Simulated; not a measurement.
Screening note. A wave plate or polarising prism needs a large difference between the ordinary and extraordinary index, and a gap wide enough to pass the light.

The yardstick is MgF2. Wavelength 1310 nm, with the indices taken from ε∞; only gaps 0.6 eV or more above the photon energy were drawn.

Where the numbers come from: ε∞ across c, ε∞ along c: PBEsol, linear response; gap: HSE06, on its own or a semilocal cell. Cells of the HSE06 gaps: the PBEsol cell for YOF (R-3m, hR6), BaO2 (I4/mmm, tI6); its own cell for MgF2, LaAlO3.

Not checked to be the ambient phase: YOF (R-3m, hR6); BaO2 (I4/mmm, tI6). Spin–orbit coupling is left out unless named; it moves the gap of YOF (R-3m, hR6), BaO2 (I4/mmm, tI6), LaAlO3 by under 0.05 eV.

Working rules: n_o = √(ε∞ across c); n_e = √(ε∞ along c); Δn = n_e − n_o; zero-order plate = λ/(4|Δn|).

| crystal | ε∞ across c | ε∞ along c | E_g (eV) | n_o | n_e | Δn | quarter-wave plate (μm) |
|---|---|---|---|---|---|---|---|
| YOF (R-3m, hR6) | 3.568 | 3.311 | 6.68 | ___ | ___ | ___ | ___ |
| BaO2 (I4/mmm, tI6) | 3.587 | 3.847 | 3.78 | ___ | ___ | ___ | ___ |
| MgF2 (rutile), reference | 2.027 | 2.065 | 9.40 | 1.4237 | 1.4370 | 0.0133 | 25 |
| LaAlO3 (R-3c) | 4.808 | 4.727 | 5.46 | ___ | ___ | ___ | ___ |

Task: Complete the blanks.

Result: 
- LaAlO3: n_o = √4.808 = 2.1927; n_e = √4.727 = 2.1742; Δn = 2.1742 − 2.1927 = −0.0185; plate thickness: 1310 nm/(4 × |−0.0185|) = 18 μm.
- BaO2 (I4/mmm, tI6): n_o = √3.587 = 1.8939; n_e = √3.847 = 1.9614; Δn = 1.9614 − 1.8939 = 0.0675; plate thickness: 1310 nm/(4 × |0.0675|) = 4.9 μm.
- YOF (R-3m, hR6): n_o = √3.568 = 1.8889; n_e = √3.311 = 1.8196; Δn = 1.8196 − 1.8889 = −0.0693; plate thickness: 1310 nm/(4 × |−0.0693|) = 4.7 μm.

In order of plate thickness, thinnest first: YOF (R-3m, hR6) (4.7 ± 0.58) ≈ BaO2 (I4/mmm, tI6) (4.9 ± 0.63), LaAlO3 (18 ± 7.5) ≈ MgF2 (25 ± 9.6). The ± follows from allowances picked for this note (ε∞ across c 0.5 %, ε∞ along c 0.5 %, 8 % for the model), carried to first order and added in quadrature; ≈ joins neighbours closer than their two ± added in quadrature. On this figure 2 of 3 candidates do clearly better than the reference.

Positive uniaxial (n_e over n_o): BaO2 (I4/mmm, tI6), MgF2. Negative: YOF (R-3m, hR6), LaAlO3.

ε∞ is the long-wavelength electronic value; dispersion raises indices towards the gap. A plate needs the c axis in its plane, while layered crystals cleave across c. Where several phases of a formula are at hand, those over 0.1 eV/atom above the lowest were not drawn (by r²SCAN where it compared them, else by the largest value; a layered or molecular lowest phase counts only with a dispersion term); other phases could lie lower still. Crystals of Pb, Bi, Tl or Hg, those whose gap spin–orbit coupling moves by over 0.3 eV, and those of Te, I or Sb with no such test at hand were not drawn. Values belong to the structures named, which need not be the stable ones; other polymorphs differ. The rows are a sample and no shortlist: familiar crystals first, some related and some not, whatever their agreement with measurement; tables with many equal figures were not kept. Limits of the draw: |Δn| over 0.006; no unfamiliar magnets, and cubic perovskites only if shown or known to be stable. As a rule kept out of such tables: 4f compounds, open-shell compounds run without a Hubbard term, cells found unstable in the tests at hand, cells close to a higher symmetry, and runs set to a pressure or over 12 % in volume from the crystal's fullest run.
